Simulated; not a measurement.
# Structure search for BaTlN

All numbers below come from an electronic-structure code, DFT PBE, scalar-relativistic, plane waves, PAW. Settings: cutoff 420 eV, Γ-centred meshes spaced at most about 0.3 Å⁻¹, and about 0.25 Å⁻¹ or finer for metals (2π included), Gaussian smearing. No spin polarisation.

Energies over the elements count from the elements' standard structures at the same level (N₂ as a molecule), with no fitted energy shifts.

All energies are static (0 K, no zero-point motion). The comparison covers the computed candidates alone. The k mesh leaves some 4 meV/atom of noise in the energy of each metallic cell. These runs have no spin–orbit coupling, which can matter for Tl. Kohn–Sham gaps at this level usually fall short of measured ones. The missing spin–orbit coupling can work the other way here.

Invented guesses were relaxed alike, and ends that match in structure were merged. ΔE counts from the first row. Coordination counts N atoms around Ba and Tl (those within 1.25 times the shortest such distance or 1.15 times the sum of covalent radii, 1.27 where that leaves under three; a plus sign parts nearer from farther groups; the shortest distance is added where it exceeds 1.18 times the sum of covalent radii). The ends were matched against large subsets of the Crystallography Open Database and the Materials Project, so a missing match doesn't prove that a structure is unreported.

| # | reached from | type and space group | atoms | Å³/atom | coordination | ΔE (meV/atom) | gap on mesh (eV) | in databases |
| --- | --- | --- | --- | --- | --- | --- | --- | --- |
| 1 | CaGaN type (P4/nmm) | P4/nmm (No. 129) | 6 | 25.6 | Ba 1+4, Tl 1 | 0 | 0.00 | no match |
| 2 | RbTeAu type (Pmma) | Pmma (No. 51) | 6 | 26.6 | Ba 4, Tl 2 | 47 | 0.00 | no match |
| 3 | NdSnAu type (P6_3mc) | P6_3mc (No. 186) | 6 | 25.7 | Ba 3, Tl 3 from 2.7 Å | 50 | 0.84 | no match |
| 4 | NaGeN type (P6_3mc) | P6_3mc (No. 186) | 6 | 25.9 | Ba 3, Tl 3 from 2.7 Å | 51 | 0.52 | no match |
| 5 | random cell | P3m1 (No. 156) | 3 | 26.0 | Ba 3, Tl 3 from 2.7 Å | 53 | 0.64 | no match |
| 6 | ZrGeSe type (P4/nmm) | P4/nmm (No. 129) | 6 | 29.6 | Ba 4, Tl 1 | 84 | 0.00 | no match |

The lowest: Space group P4/nmm (No. 129), tetragonal, a = 4.202 Å, c = 8.697 Å. Around Ba lie 1 N at 2.68 Å, 4 N at 2.97 Å, 5 Tl at 3.77–3.83 Å, 4 Ba at 3.91 Å and 4 Ba at 4.20 Å; Tl has 1 N at 2.19 Å, 4 Tl at 3.33 Å and 5 Ba at 3.77–3.83 Å; N is surrounded by 1 Tl at 2.19 Å, 1 Ba at 2.68 Å and 4 Ba at 2.97 Å. Its energy over the elements is −0.21 eV/atom. Whether it is stable depends on the other phases of the system, which aren't compared here. An observed structure of this formula, if there is one, may be missing.

```yaml
crystal:
  lattice:
    - [4.20154, 0.00000, 0.00000]
    - [0.00000, 4.20154, 0.00000]
    - [0.00000, 0.00000, 8.69748]
  atoms:
    - { symbol: Ba, position: [0.00000, 0.50000, 0.64600] }
    - { symbol: Ba, position: [0.50000, 0.00000, 0.35400] }
    - { symbol: Tl, position: [0.00000, 0.50000, 0.08685] }
    - { symbol: Tl, position: [0.50000, 0.00000, 0.91315] }
    - { symbol: N, position: [0.00000, 0.50000, 0.33808] }
    - { symbol: N, position: [0.50000, 0.00000, 0.66192] }
```

The second: Space group Pmma (No. 51), orthorhombic, a = 6.528 Å, b = 3.809 Å, c = 6.419 Å. Around Ba lie 4 N at 2.82 Å, 2 Tl at 3.51 Å, 6 Tl at 3.80–3.96 Å, 2 Ba at 3.81 Å and 2 Ba at 4.16 Å; Tl has 2 N at 2.33 Å, 2 Ba at 3.51 Å, 6 Ba at 3.80–3.96 Å and 2 Tl at 3.81 Å; around N lie 2 Tl at 2.33 Å and 4 Ba at 2.82 Å. Counting N atoms around Ba and Tl, the first has Ba 1+4, Tl 1 and the second has Ba 4, Tl 2. Cells relaxed within their symmetry can be saddle points. Some types were kept out of the candidates beforehand, so the set may lack a known form.
